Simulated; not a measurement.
Relaxed-ion elastic tensor of AlPt$_{3}$C (anti-perovskite, Pm-3m) in GPa (Voigt order), the unnamed program at the PBEsol level (PAW); density 14.69 g/cm³, 14.12 Å³ per atom.

```csv
,1,2,3,4,5,6
1,331,179,179,0.0,0.0,0.0
2,179,331,179,0.0,0.0,0.0
3,179,179,331,0.0,0.0,0.0
4,0.0,0.0,0.0,-15.7,0.0,0.0
5,0.0,0.0,0.0,0.0,-15.7,0.0
6,0.0,0.0,0.0,0.0,0.0,-15.7
```

Problem. Is the crystal mechanically stable?

Solution. No: the smallest eigenvalue of C is -15.7 GPa.

The start of the workflow was typed in or built on a structure type; neither database checked (COD, Materials Project) lists it. Whether it is the stable phase at ambient conditions was not checked. The PBEsol relaxation kept the symmetry of its start. At this level the phase is dynamically unstable (imaginary phonons). No spin polarisation was allowed. Its formation energy is positive at this level. As this level gives no gap, shear constants depend on the k-mesh and smearing (Fermi–Dirac, 0.1 eV here). Spin–orbit coupling is left out wherever it is not named.

Potentials: the earlier of the program's two PAW sets. The files were generated under PBE; for other functionals the program regenerates the frozen cores, and for LDA and PBEsol the local potential too.
